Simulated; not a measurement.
Is this ZrTi3Si8 stable against decomposition?

These are results of an electronic-structure code, DFT PBE, scalar-relativistic, plane waves, PAW, not measurements. All cells share a 420 eV cutoff and Γ-centred k meshes spaced at most about 0.3 Å⁻¹ (about 0.25 or finer for metals, 2π included). No spin polarisation.

The zero of energy is the elements' standard structures at the same level; no fitted shifts are applied.

These are static total energies at zero pressure.

The competitors are the elements and 17 reference phases of this chemical system (from databases or known types, among them Ti3Si, Ti5Si, Ti5Si3, Ti5Si4, TiSi, TiSi2, Zr2Si, Zr3Si), relaxed at the same level; other known phases may be missing.

The candidate was reached from: Ti/Zr ordered on a cell of TiSi2.

```cif
data_structure
_symmetry_space_group_name_H-M 'C222'
_symmetry_Int_Tables_number 21
_cell_length_a 4.8862
_cell_length_b 8.6853
_cell_length_c 8.3984
_cell_angle_alpha 90.000
_cell_angle_beta 90.000
_cell_angle_gamma 90.000
_cell_volume 356.41
loop_
_atom_site_label
_atom_site_type_symbol
_atom_site_symmetry_multiplicity
_atom_site_Wyckoff_symbol
_atom_site_fract_x
_atom_site_fract_y
_atom_site_fract_z
_atom_site_occupancy
Zr1 Zr 2 d 0.00000 0.00000 0.50000 1
Ti1 Ti 4 k 0.75000 0.25000 0.75206 1
Ti2 Ti 2 b 0.50000 0.00000 0.00000 1
Si1 Si 4 k 0.75000 0.25000 0.08606 1
Si2 Si 4 k 0.25000 0.25000 0.59456 1
Si3 Si 4 i 0.00000 0.00000 0.15691 1
Si4 Si 4 j 0.50000 0.00000 0.66856 1
```

Problem. Into what would it decompose?

Solution. Its formation energy is -0.537 eV/atom. The lowest competing mixture at this composition is this:

```json
{"phase": "TiSi2", "space group": "Cmcm (No. 63)", "source": "Materials Project", "share of atoms": "0.7500", "ΔE_f (eV/atom)": "-0.566"}
{"phase": "ZrSi2", "space group": "Cmcm (No. 63)", "source": "Materials Project", "share of atoms": "0.2500", "ΔE_f (eV/atom)": "-0.666"}
```

The mixture lies at -0.591 eV/atom, and the candidate lies 54 meV/atom above it. The candidate matches no cell in the subsets of the Crystallography Open Database and the Materials Project at hand. It is metastable at best. Checks: no imaginary mode at Γ (other wave vectors untested).
